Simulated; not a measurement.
### Question
Free-standing sheets of C4H, hydrogen-terminated lonsdaleite (0001) sheet of 4 bilayers layer and WP4Si2, MA2Z4 (prismatic core, outer Z over the empty site)-type layer are relaxed with DFT-PBE with PAW potentials. Aligned at the vacuum level, what band offsets and what type of junction result?

### Answer
C4H: VBM -3.39, CBM -0.89 eV; WP4Si2: VBM -5.06, CBM -4.54 eV. Valence offset 1.67 eV (C4H higher), conduction offset 3.65 eV (WP4Si2 lower): type III (broken gap).

Mismatch of the primitive lattice constants: 2.518 against 3.478 Å, 27.6 %.

Natural alignment of Kohn–Sham levels: no interface dipole, strain or quasiparticle shift.

All cells were relaxed under the symmetry of their starts (and spin orders); stability against distortions was not tested throughout. Rows with no word on spin ran without spin polarisation. Spin–orbit coupling is left out wherever it is not named. Constructed layers (a layer type filled with these elements): C4H, hydrogen-terminated lonsdaleite (0001) sheet of 4 bilayers layer; WP4Si2, MA2Z4 (prismatic core, outer Z over the empty site)-type layer.

Potentials: the later of the program's two PAW sets.
